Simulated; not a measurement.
**K2NaBP2, a database entry at a rescaled volume**

```yaml
crystal:
  lattice:
    - [0.00000, 5.05801, 0.00000]
    - [6.34963, -2.52901, 0.00000]
    - [-0.06447, 2.52901, -10.48513]
  atoms:
    - { symbol: B, position: [0.50000, 0.00000, 0.00000] }
    - { symbol: Na, position: [0.29713, 0.46063, 0.86637] }
    - { symbol: Na, position: [0.70287, 0.53937, 0.13363] }
    - { symbol: P, position: [0.46684, 0.30779, 0.37411] }
    - { symbol: P, position: [0.53316, 0.69221, 0.62589] }
    - { symbol: K, position: [0.01732, 0.85470, 0.82006] }
    - { symbol: K, position: [0.98268, 0.14530, 0.17994] }
    - { symbol: B, position: [0.50000, 0.50000, 0.50000] }
    - { symbol: P, position: [0.33593, 0.76023, 0.08837] }
    - { symbol: P, position: [0.66407, 0.23977, 0.91163] }
    - { symbol: K, position: [0.17723, 0.76290, 0.40844] }
    - { symbol: K, position: [0.82277, 0.23710, 0.59156] }
```

Level: PBE, no spin polarisation; 420 eV; 5×5×5 Γ-centred mesh; fermi-dirac occupations (width 0.1 eV); the program, fixed geometry.

Task: Which atom feels the largest force, and which way?

Result: The largest is on P4 (and as large on other atoms): 0.19 eV/Å, components (0.14, 0.00, -0.13). It makes 6° with the line to a nearest neighbour, B8 at 1.79 Å, pointing towards it.

Task: What does the stress say?

Result: The pressure is -0.5 GPa (compression positive), so with the atoms held at these fractions the cell is close to zero pressure.

Task: Which orbitals make up the band edges?

Result: Within 0.7 eV of the edges, the states project mainly on P p (93 %) below the gap and on B p (35 %), K s (22 %) and P p (14 %) above it.

Task: Which element gives electrons and which takes them?

Result: Bader charges in e: K +0.78, Na +0.79, B -0.52, P -0.92. In the mean Na gives up most and P takes most.

Task: What is the formation energy?

Result: -0.41 eV an atom against the elements' usual phases (free molecules for gases, crystals otherwise, with no correction for O₂ or N₂), so it is bound against them; other compounds may still compete. Relaxing would lower it.

Task: Is there a gap, and of what kind?

Result: The gap is 1.71 eV, indirect (the least direct gap found is 1.79 eV).

Origin: a database entry at a rescaled volume.

Cost: the run behind this (12 atoms in its input) took 2.8 min on one thread (processor not recorded). The program was a development build.
